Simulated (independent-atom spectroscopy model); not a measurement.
X-ray fluorescence of NiAs₂O₆

Material: NiAs₂O₆, density 5.791 g/cm³ (from a DFT-relaxed cell). Simulated primary fluorescence of a thick homogeneous sample (Sherman equation, xraylib cascade cross sections); no secondary enhancement or detector response. Only a fixed set of main lines is modelled (Kα, Kβ; from Sc Lℓ, Lη, Lα, Lβ1-4,6,15, Lγ1-3; from Gd Mα and Mβ, which are rough), and Siegbahn partners within 80 eV are merged at their weighted mean. Lines under 1 keV or 0.3 % are left out.

Input settings:

```yaml
task: "xrf"
elements: ["Ni", "As", "O"]
counts: [1, 2, 6]
density: 5.791   # g/cm^3
photon_energy: 30.0   # keV
incidence_angle: 60   # deg
take_off_angle: 40   # deg
```

Conditions: 30 keV photons, incidence 60°, take-off 40° from the surface.

```
energy (keV)  assignment  relative intensity  depth (μm)
       7.472    Ni Kα1,2                18.1          16
       8.265    Ni Kβ1,3                 3.1          21
      10.532    As Kα1,2               100.0          18
      11.724    As Kβ1,3                18.8          23
      11.864      As Kβ2                0.71          24
```

The depth is the 1/e sampling depth of each line in this geometry.

Question: How do the shares of the listed intensity compare with the atomic fractions?

Answer: As: 84.9 % of the intensity, 22.2 % of the atoms; Ni: 15.1 % of the intensity, 11.1 % of the atoms. Excitation, fluorescence yield and absorption in the matrix differ from line to line. No peak is listed for O (not excited, outside the range or under the cut).
